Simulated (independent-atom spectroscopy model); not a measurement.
## Data sheet for Ce₃MnBi₅ from an independent-atom model

Density 10.237 g/cm³ (from a DFT-relaxed cell); formula mass 1520 g/mol; mass fractions Ce 27.7 %, Mn 3.6 %, Bi 68.7 %.

**Electron-excited X-ray lines.** Simulated for a thin foil from relativistic binary-encounter-Bethe cross sections with tabulated yields, Coster-Kronig feeding and branching; no absorption or detector response. Only a fixed set of main lines is modelled (Kα, Kβ; from Sc Lℓ, Lη, Lα, Lβ1-4,6,15, Lγ1-3; from Gd Mα and Mβ, which are rough), and Siegbahn partners within 80 eV are merged at their weighted mean. Lines under 0.5 % are left out.

Conditions: 120 keV beam, spectrum up to 10 keV.

```
energy (keV)  assignment  relative intensity
       0.556       Mn Lℓ                 1.1
       0.637    Mn Lα1,2                 8.2
       0.648      Mn Lβ1                 2.5
       2.422    Bi Mα1,2               100.0
       2.525       Bi Mβ                50.9
       4.289       Ce Lℓ                 1.3
       4.838    Ce Lα1,2                33.1
       5.263      Ce Lβ1                14.6
       5.276      Ce Lβ4                 2.2
       5.363      Ce Lβ3                 3.4
       5.613   Ce Lβ2,15                 5.4
       5.895    Mn Kα1,2                12.0
       6.054      Ce Lγ1                 2.4
       6.335    Ce Lγ2,3                 1.3
       6.490    Mn Kβ1,3                 1.6
       9.419       Bi Lℓ                 2.8
```

**Photon attenuation.** Mixture-rule values, computed from tabulated elemental coefficients (Elam et al. 2002): photoabsorption, coherent and incoherent scattering.

```
hν (keV)  μ/ρ (cm²/g)  half-value layer (mm)  photo (%)  coherent (%)  incoherent (%)
    3.36         1446               0.000468       99.4           0.6             0.0
      15        101.3                0.00669       97.1           2.9             0.1
    25.8        36.92                 0.0183       95.8           4.0             0.2
      50        10.03                 0.0675       93.3           5.7             1.0
   59.54        6.373                  0.106       91.6           6.8             1.6
     100        4.632                  0.146       93.8           4.0             2.2
   122.1        2.800                  0.242       91.7           4.7             3.6
     232       0.5969                   1.13       78.2           6.9            14.9
     300       0.3464                   1.95       68.7           7.5            23.8
     356       0.2505                   2.70       61.4           7.5            31.1
```

**Photoelectron survey.** Peak areas are calculated for a homogeneous solid (computed cross sections, dipole angular factors, TPP-2M paths, tabulated binding energies of the elements, no chemical shifts). The TPP-2M gap parameter is set to 0, which shortens the paths if the solid is an insulator. At this photon energy non-dipole terms are ignored and TPP-2M is extrapolated. Listed are full shells bound by more than 14 eV, with kinetic energy above 150 eV and area above 1 % of the strongest (a doublet is listed only if both partners pass the cuts on binding and kinetic energy, and then whole if its stronger partner passes 1 %); Auger lines and the 2s levels of N, O and F are left out, and shallow levels are bands in real solids.

Conditions: photon energy 9251.7 eV, 60° between source and analyser.

```
binding energy (eV)  assignment  relative intensity
               23.8    Bi 5d5/2                 3.0
               26.9    Bi 5d3/2                 2.4
               92.6    Bi 5p3/2                 6.5
              109.0       Ce 4d                 2.5
              119.0    Bi 5p1/2                 3.9
              157.0    Bi 4f7/2                 2.7
              159.3       Bi 5s                 3.8
              162.3    Bi 4f5/2                 2.2
              206.5    Ce 4p3/2                 4.9
              223.2    Ce 4p1/2                 2.9
              291.0       Ce 4s                 3.7
              440.1    Bi 4d5/2                22.1
              464.0    Bi 4d3/2                17.3
              678.8    Bi 4p3/2                31.9
              769.1       Mn 2s                 2.3
              805.2    Bi 4p1/2                18.3
              883.8    Ce 3d5/2                 7.0
              902.4    Ce 3d3/2                 5.2
              939.0       Bi 4s                15.4
             1187.0    Ce 3p3/2                21.1
             1274.0    Ce 3p1/2                12.2
             1436.0       Ce 3s                14.0
             2580.0    Bi 3d5/2                85.3
             2688.0    Bi 3d3/2                65.2
             3177.0    Bi 3p3/2               100.0
             3696.0    Bi 3p1/2                51.8
             3999.0       Bi 3s                36.9
             5723.0    Ce 2p3/2                67.2
             6164.0    Ce 2p1/2                35.8
             6539.0       Mn 1s                12.6
             6548.0       Ce 2s                26.2
```
